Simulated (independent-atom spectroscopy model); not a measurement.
## Electron backscattering and penetration of Ce₂SnSe₄

Material: Ce₂SnSe₄, density 5.873 g/cm³ (from a DFT-relaxed cell). Monte Carlo simulation with 6000 electron tracks, free-atom Dirac elastic cross sections and the Joy-Luo stopping power; no straggling, secondaries or channelling.

Beam tilt 0° from the normal.

| beam (keV) | backscatter coefficient | mean exit energy / beam energy | depth holding 99 % of tracks (nm) | median deposition depth (nm) | radius holding 90 % of exits (nm) |
| --- | --- | --- | --- | --- | --- |
| 5 | 0.37 | 0.73 | 190 | 56 | 94 |
| 25 | 0.38 | 0.73 | 2300 | 700 | 1300 |
| 30 | 0.39 | 0.74 | 3200 | 950 | 1700 |

Run: 1.7 s of CPU time on 1 thread of Intel(R) Xeon(R) Processor @ 2.60GHz (shared host), peak memory 0.87 GiB.
